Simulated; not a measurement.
Input:

Input:
```yaml
crystal:
  lattice:
    - [0.0, 3.183525, 3.183525]
    - [3.183525, 0.0, 3.183525]
    - [3.183525, 3.183525, 0.0]
  atoms:
    - { symbol: Sn, position: [0.75, 0.75, 0.75] }
    - { symbol: Sn, position: [0.25, 0.25, 0.25] }
    - { symbol: Ir, position: [0.0, 0.0, 0.0] }
kpoints:
  mp_grid: { grid: [11, 11, 11] }
hamiltonian:
  xc: r2scan
  pseudopotentials: { kind: paw }
scf:
  occupations: { method: gaussian, width: 0.1 }
relax:
  f_tol: 0.01
  max_steps: 60
  cell: { stress_tol: 0.008 }
output: { eigenvalues: true }
```

Output (shortened):

```
Pseudopotential: Sn, paw, valence charge 14
Pseudopotential: Ir, paw, valence charge 17
Functional definition: r2SCAN
Crystal: 3 atoms, lattice volume = 64.529 Å³
Basis set: ecut = 500 eV, 1639 PW (Γ), exchange–correlation on 144×144×144 points (64 copies of the dense FFT grid, shifted against one another)
Bands: 27, of which v1, the nominal top of the filled ones, is band 23 counted from 1 (22 counted from 0)
Symmetry: 48 space group operations
Space group: Fm-3m (ITA 225), of the structure as read, at distance tolerance 4.0e-5 Å
k-points: 56 of 1331
SCF iter   1: F=—  HF=-24026.897731 eV  |F-HF|=—  |Δ(HF+E_count)|=         —  Δρ=1.21e-2  dr2=1.48e-1  dr2_τ=7.04e-2  ethr=1.77e-3  ⟨swp⟩=5.8  Hψ=6333  notcnv=0
preconditioner: auto → LDOS
SCF iter   2: F=—  HF=-24026.920476 eV  |F-HF|=—  |Δ(HF+E_count)|=   2.27e-2  Δρ=1.01e-2  dr2=9.66e-2  dr2_τ=2.90e-2  ethr=3.29e-4  ⟨swp⟩=2.0  Hψ=2593  notcnv=0  defer=23
SCF iter   3: F=—  HF=-24026.903467 eV  |F-HF|=—  |Δ(HF+E_count)|=   1.70e-2  Δρ=1.19e-3  dr2=1.29e-3  dr2_τ=2.56e-4  ethr=2.15e-4  ⟨swp⟩=2.0  Hψ=2049  notcnv=0  defer=23
SCF iter   4: F=—  HF=-24026.903317 eV  |F-HF|=—  |Δ(HF+E_count)|=   1.50e-4  Δρ=2.16e-4  dr2=1.44e-5  dr2_τ=2.97e-6  ethr=2.86e-6  ⟨swp⟩=2.0  Hψ=1951  notcnv=0  defer=23
SCF iter   5: F=—  HF=-24026.903326 eV  |F-HF|=—  |Δ(HF+E_count)|=   9.82e-6  Δρ=4.62e-5  dr2=1.10e-6  dr2_τ=6.05e-8  ethr=3.20e-8  ⟨swp⟩=2.0  Hψ=2528  notcnv=0  defer=23
SCF iter   6: F=-24026.903327 eV  HF=-24026.903327 eV  |F-HF|=1.02e-7  |Δ(HF+E_count)|=   2.96e-7  Δρ=1.26e-5  dr2=3.82e-8  dr2_τ=2.61e-9  ethr=2.22e-10  ⟨swp⟩=7.3  Hψ=7116  notcnv=0
SCF 1 converged in 6 iterations: F = -24026.903327 eV  dr2 = 3.82e-8
relax step   1: F+E_penalty+E_count = -24026.90332673 eV  Δ(F+E_penalty+E_count) = +0.000e0 eV  max|allowed force component| = 2.236e-17 eV/Å  Δτ_max = 0.0000 Å  P = -0.087 GPa  Ω = 64.529 Å³  (6 SCF iters, dr2 threshold 1.00e-7 eV, accepted)
Crystal: 3 atoms, lattice volume = 64.398 Å³
iter 1 solved again at ethr=1.90e-8 eV; its pass at ethr=3.10e-3 eV (dr2=8.54e-6 eV) is discarded
SCF iter   1: F=—  HF=-24026.903126 eV  |F-HF|=—  |Δ(HF+E_count)|=         —  Δρ=8.66e-5  dr2=7.02e-6  dr2_τ=1.76e-4  ethr=1.90e-8  ⟨swp⟩=3.1  Hψ=7510  notcnv=0
preconditioner: auto → LDOS
SCF iter   2: F=—  HF=-24026.903318 eV  |F-HF|=—  |Δ(HF+E_count)|=   1.91e-4  Δρ=3.77e-5  dr2=9.79e-7  dr2_τ=3.78e-8  ethr=1.56e-8  ⟨swp⟩=2.0  Hψ=2768  notcnv=0
SCF iter   3: F=—  HF=-24026.903318 eV  |F-HF|=—  |Δ(HF+E_count)|=   5.21e-7  Δρ=3.71e-5  dr2=1.25e-6  dr2_τ=3.01e-7  ethr=2.17e-9  ⟨swp⟩=2.0  Hψ=2765  notcnv=0
SCF iter   4: F=—  HF=-24026.903318 eV  |F-HF|=—  |Δ(HF+E_count)|=   2.39e-7  Δρ=6.85e-6  dr2=3.99e-8  dr2_τ=5.29e-10  ethr=2.17e-9  ⟨swp⟩=2.0  Hψ=1803  notcnv=0
SCF iter   5: F=-24026.903318 eV  HF=-24026.903318 eV  |F-HF|=6.66e-10  |Δ(HF+E_count)|=   4.04e-9  Δρ=1.21e-6  dr2=9.81e-10  dr2_τ=5.51e-11  ethr=4.25e-11  ⟨swp⟩=5.0  Hψ=4919  notcnv=0
SCF 2 converged in 5 iterations: F = -24026.903318 eV  dr2 = 9.81e-10
relax step   2: F+E_penalty+E_count = -24026.90331812 eV  Δ(F+E_penalty+E_count) = +8.612e-6 eV  max|allowed force component| = 1.264e-16 eV/Å  Δτ_max = 0.0000 Å  P = +0.176 GPa  Ω = 64.398 Å³  energy of the carried Pulay correction = +2.731e-5 eV  (5 SCF …
Crystal: 3 atoms, lattice volume = 64.485 Å³
iter 1 solved again at ethr=8.62e-9 eV; its pass at ethr=3.10e-3 eV (dr2=3.88e-6 eV) is discarded
SCF iter   1: F=—  HF=-24026.903262 eV  |F-HF|=—  |Δ(HF+E_count)|=         —  Δρ=5.64e-5  dr2=3.17e-6  dr2_τ=7.85e-5  ethr=8.62e-9  ⟨swp⟩=3.1  Hψ=7522  notcnv=0
preconditioner: auto → LDOS
SCF iter   2: F=—  HF=-24026.903348 eV  |F-HF|=—  |Δ(HF+E_count)|=   8.58e-5  Δρ=2.50e-5  dr2=4.48e-7  dr2_τ=1.76e-8  ethr=7.04e-9  ⟨swp⟩=2.0  Hψ=2768  notcnv=0
SCF iter   3: F=—  HF=-24026.903348 eV  |F-HF|=—  |Δ(HF+E_count)|=   2.00e-7  Δρ=2.50e-5  dr2=5.66e-7  dr2_τ=1.40e-7  ethr=9.97e-10  ⟨swp⟩=2.0  Hψ=2765  notcnv=0
SCF iter   4: F=—  HF=-24026.903348 eV  |F-HF|=—  |Δ(HF+E_count)|=   1.08e-7  Δρ=4.43e-6  dr2=1.64e-8  dr2_τ=2.01e-10  ethr=9.97e-10  ⟨swp⟩=2.0  Hψ=1805  notcnv=0
SCF iter   5: F=—  HF=-24026.903348 eV  |F-HF|=—  |Δ(HF+E_count)|=   1.50e-9  Δρ=7.90e-7  dr2=4.13e-10  dr2_τ=2.58e-11  ethr=3.63e-11  ⟨swp⟩=3.0  Hψ=2750  notcnv=0
SCF iter   6: F=—  HF=-24026.903348 eV  |F-HF|=—  |Δ(HF+E_count)|=  7.28e-11  Δρ=1.86e-7  dr2=8.46e-12  dr2_τ=1.66e-12  ethr=9.17e-13 (applied; sched 1.00e-12)  ⟨swp⟩=2.0  Hψ=2537  notcnv=0
SCF iter   7: F=-24026.903348 eV  HF=-24026.903348 eV  |F-HF|=1.09e-11  |Δ(HF+E_count)|=  3.27e-11  Δρ=1.53e-8  dr2=8.97e-14  dr2_τ=6.09e-14  ethr=1.00e-12  ⟨swp⟩=5.9  Hψ=6176  notcnv=0
SCF 3 converged in 7 iterations: F = -24026.903348 eV  dr2 = 8.97e-14
relax step   3: F+E_penalty+E_count = -24026.90334778 eV  Δ(F+E_penalty+E_count) = -2.105e-5 eV  max|allowed force component| = 1.203e-16 eV/Å  Δτ_max = 0.0000 Å  P =  0.000 GPa  Ω = 64.485 Å³  energy of the carried Pulay correction = +9.066e-6 eV  (7 SCF iters, accepted)
Crystal: 3 atoms, lattice volume = 64.485 Å³
iter 1 solved again at ethr=9.25e-9 eV; its pass at ethr=3.10e-3 eV (dr2=4.16e-6 eV) is discarded
SCF iter   1: F=—  HF=-24026.903334 eV  |F-HF|=—  |Δ(HF+E_count)|=         —  Δρ=1.78e-6  dr2=2.60e-10  dr2_τ=3.24e-9  ethr=9.25e-9  ⟨swp⟩=4.1  Hψ=11313  notcnv=0
preconditioner: auto → LDOS
SCF iter   2: F=—  HF=-24026.903335 eV  |F-HF|=—  |Δ(HF+E_count)|=   4.59e-7  Δρ=1.83e-7  dr2=9.41e-12  dr2_τ=4.77e-12  ethr=5.77e-13 (applied; sched 1.00e-12)  ⟨swp⟩=3.6  Hψ=3298  notcnv=0
SCF iter   3: F=-24026.903335 eV  HF=-24026.903335 eV  |F-HF|=0.00e0  |Δ(HF+E_count)|=  3.64e-12  Δρ=2.65e-8  dr2=4.02e-13  dr2_τ=6.79e-14  ethr=1.00e-12  ⟨swp⟩=7.0  Hψ=7024  notcnv=0
SCF 4 converged in 3 iterations: F = -24026.903335 eV  dr2 = 4.02e-13
relax step   4: F+E_penalty+E_count = -24026.90333450 eV  Δ(F+E_penalty+E_count) = +1.328e-5 eV  max|allowed force component| = 1.018e-16 eV/Å  Δτ_max = 0.0000 Å  P = -0.001 GPa  Ω = 64.485 Å³  stress off target by 5.31e-4 GPa  SCF on the basis re-selected at …
basis re-selected at this cell: Δ(F+E_penalty+E_count) = +1.328e-5 eV, ΔP =  0.000 GPa vs the last step
the relaxation is at rest under the 48 symmetry operations that the run kept from its start: a minimum is not shown …
SCF converged after 3 iterations
Stability not checked: this state was not tested for a lower state beside it, because too few of the mixer's solves of this state at the end of the SCF gave a …
Free energy (F): -24026.903335 eV
Harris-Foulkes:  -24026.903335 eV  (|F-HF|=0.00e0)
Internal energy: -24026.896846 eV  (E = F + TS)
E sigma→0 (E₀):  -24026.900090 eV
Entropy (-TS):   -0.006488 eV (-2.163 meV/atom)
Fermi energy:    14.408059 eV
--- Per-component energies (eV) ---
  E_band       = -347.777260
  E_kinetic    = 1001.219813
  E_local      = -3291.660872  (includes V_loc(G=0)·N_el)
  E_nonlocal   = 10.914065
  E_hartree    = 1709.952881
  E_xc         = -1004.254011
  E_vxc        = -542.860731  (∫ρ·V_xc dr)
  E_paw        = -17576.113826  (= ΣΔE_a)
  E_vpaw       = -979.577701  (= ΣTr[D̂ρ^β])
  E_aug_tail   = -0.000016  (compensation charges beyond the density's cutoff)
  E_vtau       = 34.282457  (kinetic-family band-sum trace: ∫τ·v_τ [+ j·A + Jᵃ·Aᵃ] dr)
  E_ewald      = -4878.108627
  E_core_change = 1.153746  (= ΣΔE_core)
  E_smearing   = -0.006488  (= −TS)
  E_closure    =  0.000000  (closes the sum)
  Σ components = -24026.903335   (vs F -24026.903335, Δ=0.00e0)
  [band-id]    e_kinetic+e_local+e_nonlocal+2·e_hartree+e_vxc+e_vpaw+e_augmentation_tail+e_vtau = -347.777223   (vs E_band -347.777260, Δ=3.66e-5)
--- Forces (eV/Å), atoms counted from 1 ---
  atom   1  Sn     0.00000000     0.00000000     0.00000000
  atom   2  Sn     0.00000000     0.00000000     0.00000000
  atom   3  Ir     0.00000000     0.00000000     0.00000000
  max |Σ_I F_I| component: 5.55e-17 eV/Å
--- Stress (GPa, compression-positive) ---
       -0.000531       0.000000       0.000000
        0.000000      -0.000531       0.000000
        0.000000       0.000000      -0.000531
  P = ⅓ Tr σ = -0.0005 GPa (-0.005 kbar)
--- Band table (eV; the first three rows and the last of 56) ---
  k-point 0: bands = ["-79.0803", "-35.4093", "-35.4093", "-35.4093", "-7.8472", "-7.8472", "-7.7265", "-7.7265", "-7.7265", "-7.5639", "-7.5639", "-7.5639", "-7.4263", "-7.4263", "2.4946", "9.8851", "9.8851", "9.8851", "12.1656", "12.1656", "12.4364", …
  k-point 1: bands = ["-79.0803", "-35.4094", "-35.4093", "-35.4093", "-7.8388", "-7.8388", "-7.7258", "-7.7231", "-7.7231", "-7.5670", "-7.5670", "-7.5657", "-7.4352", "-7.4352", "2.6016", "9.4897", "9.9404", "9.9404", "12.1264", "12.1264", "12.8832", …
  k-point 2: bands = ["-79.0803", "-35.4098", "-35.4093", "-35.4093", "-7.8143", "-7.8143", "-7.7222", "-7.7132", "-7.7132", "-7.5761", "-7.5761", "-7.5724", "-7.4609", "-7.4609", "2.9184", "8.7096", "10.0907", "10.0907", "12.0426", "12.0426", "13.6556", …
  k-point 55: bands = ["-79.0802", "-35.4104", "-35.4103", "-35.4096", "-7.7542", "-7.7439", "-7.7148", "-7.6859", "-7.6407", "-7.6385", "-7.6100", "-7.5877", "-7.5394", "-7.5219", "6.4638", "6.4640", "8.5975", "9.5288", "11.7163", "11.7504", "12.0900", …
--- Relaxed structure (3 steps of the walk, 2 accepted, 1 SCFs on fresh bases) ---
  F+E_penalty+E_count = -24026.90333450 eV   max|allowed force component| = 1.018e-16 eV/Å   (the final SCF, on the basis selected at the relaxed cell)
  cell:  # Å, volume = 64.4855 Å³
    - [0.0, 3.1828097317682773, 3.1828097317682773]
    - [3.1828097317682773, 0.0, 3.1828097317682773]
    - [3.1828097317682773, 3.1828097317682773, 0.0]
  atoms:
    - { symbol: Sn, position: [0.75, 0.75, 0.75] }
    - { symbol: Sn, position: [0.25, 0.25, 0.25] }
    - { symbol: Ir, position: [0.0, 0.0, 0.0] }
```

Cost: about 40 core-seconds (a rough figure) on shared cores.

The first step of the workflow began from a Materials Project structure, measured or hypothetical; the Crystallography Open Database files this formula in space group No. 225, but the cells were not matched. Whether it is the stable phase at ambient conditions was not checked. The cell was relaxed with r²SCAN under the symmetry of its start; its stability against distortions is not shown here. The run is not spin-polarised. Spin–orbit coupling is left out wherever it is not named.

Potentials: the later of the program's two PAW sets.

The program is a plane-wave DFT code.
